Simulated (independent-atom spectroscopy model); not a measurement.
# X-ray reflectivity of Ag / Sn / Nb / HfN / GaAs

Calculated: specular X-ray reflectivity by Parratt recursion with Névot-Croce roughness and Henke factors; no beam divergence or background; θ is the grazing angle of incidence, not 2θ. Photon energy 6930.3 eV; layers from the top.

```csv
layer,density (g/cm³),thickness (nm),roughness of its top (nm)
Ag,9.11,1.6,0.11
Sn,6.22,5.24,0.53
Nb,8.38,12.2,0.15
HfN,12.8,3.04,0.77
GaAs,5.32,substrate,0.31
```

(θ (°), log₁₀ R): (0.100, -0.03), (0.150, -0.04), (0.200, -0.06), (0.250, -0.08), (0.300, -0.11), (0.350, -0.16), (0.400, -0.25), (0.450, -0.57), (0.500, -2.83), (0.550, -1.15), (0.600, -2.11), (0.650, -1.54), (0.700, -1.19), (0.750, -1.43), (0.800, -2.28), (0.850, -2.01), (0.900, -1.66), (0.950, -1.79), (1.000, -2.46), (1.050, -3.17), (1.100, -2.33), (1.150, -2.29), (1.200, -2.77), (1.250, -3.50), (1.300, -2.65), (1.350, -2.45), (1.400, -2.63), (1.450, -3.06), (1.500, -2.99), (1.550, -2.73), (1.600, -2.76), (1.650, -3.10), (1.700, -3.54), (1.750, -3.31), (1.800, -3.19), (1.850, -3.44), (1.900, -4.17), (1.950, -3.82), (2.000, -3.43), (2.050, -3.47)

The reflectivity stays below one half from 0.45° on. Away from its ends the grid shows 8 minima deeper than 0.02 in log₁₀ R, and log₁₀ R is -3.5 at 2.05°.
